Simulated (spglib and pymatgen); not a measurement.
This cell was written in a non-standard basis with a shifted origin.

```yaml
crystal:
  lattice:
    - [6.75126, -2.29800, -2.29919]
    - [3.33681, 6.70361, 0.27189]
    - [-6.79188, -4.26542, 5.91393]
  atoms:
    - { symbol: Si, position: [0.92238, 0.07891, 0.76401] }
    - { symbol: Si, position: [0.33771, 0.16358, 0.34868] }
    - { symbol: Si, position: [0.42238, 0.57891, 0.26401] }
    - { symbol: Si, position: [0.83771, 0.66358, 0.17934] }
    - { symbol: Si, position: [0.50705, 0.99424, 0.84868] }
    - { symbol: Si, position: [0.00705, 0.49424, 0.67934] }
    - { symbol: Ta, position: [0.42238, 0.57891, 0.76401] }
    - { symbol: Ta, position: [0.39236, 0.10893, 0.08913] }
    - { symbol: Ta, position: [0.59726, 0.90403, 0.29403] }
    - { symbol: Ta, position: [0.95240, 0.54889, 0.93889] }
    - { symbol: Ta, position: [0.09726, 0.40403, 0.23399] }
    - { symbol: Ta, position: [0.45240, 0.04889, 0.58913] }
    - { symbol: Ta, position: [0.74750, 0.75379, 0.73399] }
    - { symbol: Ta, position: [0.24750, 0.25379, 0.79403] }
    - { symbol: Ta, position: [0.92238, 0.07891, 0.26401] }
    - { symbol: Ta, position: [0.89236, 0.60893, 0.43889] }
```

What is the symmetry of this crystal? Give space group, standard cell and sites.

Tetragonal, point group 4/mmm, Pearson symbol tI32; the primitive cell holds 16 atoms. Sites, in one of the equivalent choices of origin:

Space group I4/mcm (No. 140); a = 9.9648 Å, b = 9.9648 Å, c = 5.0981 Å, α = 90.00°, β = 90.00°, γ = 90.00°

```json
[
 {"atom": "Ta", "site": "16k", "symmetry": "m..", "x": "0.0751", "y": "0.2200", "z": "0.0000"},
 {"atom": "Ta", "site": "4b", "symmetry": "-42m", "x": "0.0000", "y": "0.5000", "z": "0.2500"},
 {"atom": "Si", "site": "8h", "symmetry": "m.2m", "x": "0.3347", "y": "0.1653", "z": "0.0000"},
 {"atom": "Si", "site": "4a", "symmetry": "422", "x": "0.0000", "y": "0.0000", "z": "0.2500"}
]
```

The structure is the DFT-relaxed one (GGA, GGA+U or r2SCAN) of Materials Project entry mp-570287. Analysis: spglib and pymatgen, 0.01 Å.
